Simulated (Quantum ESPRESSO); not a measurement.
**Quadrupole interaction in AlBO3**

```yaml
crystal:
  lattice:
    - [2.23190, 1.28859, 4.58167]
    - [-2.23190, 1.28859, 4.58167]
    - [0.00000, -2.57718, 4.58167]
  atoms:
    - { symbol: Al, position: [0.00000, 0.00000, 0.00000] }
    - { symbol: Al, position: [0.50000, 0.50000, 0.50000] }
    - { symbol: B, position: [0.25000, 0.25000, 0.25000] }
    - { symbol: B, position: [0.75000, 0.75000, 0.75000] }
    - { symbol: O, position: [0.94084, 0.55916, 0.25000] }
    - { symbol: O, position: [0.25000, 0.94084, 0.55916] }
    - { symbol: O, position: [0.55916, 0.25000, 0.94084] }
    - { symbol: O, position: [0.05916, 0.44084, 0.75000] }
    - { symbol: O, position: [0.75000, 0.05916, 0.44084] }
    - { symbol: O, position: [0.44084, 0.75000, 0.05916] }
```
The cell was made here from an entry of the Crystallography Open Database (unchecked): atoms relaxed with PBE in the measured cell (PBE without dispersion, pw.x of a modified build of Quantum ESPRESSO, symmetry kept).  Stability against distortions was not tested.

Computed: field gradients by PBE PAW (JTH datasets; density from pw.x of Quantum ESPRESSO, gradients reconstructed from it by a script), 22.5 Ha, k-mesh 6×6×6 through Γ.

```tsv
site	site symmetry	Vzz (10²¹ V/m²)	η_Q	∣C_Q∣ (MHz)
Al (atoms 1, 2)	-3	-0.44	0.00	1.55 (²⁷Al)
B (atoms 3, 4)	32	3.51	0.00	3.45 (¹¹B)
O (atoms 5, 6, 7, 8, 9, 10)	2	-8.08	0.42	5.00 (¹⁷O)
```

Quadrupole moments taken as inputs (sizes, barn, from the tables of PySCF and pymatgen): ²⁷Al 0.1466, ¹¹B 0.0406, ¹⁷O 0.0256.

Principal values are ordered |Vxx| ≤ |Vyy| ≤ |Vzz|, η = (Vxx − Vyy)/Vzz, and C_Q = eQVzz/h is given by its size. Cores are frozen. Against all-electron runs on small test molecules, this scheme's |Vzz| missed by −7 % on Al, +19 % on B, −2 to +6 % on O.
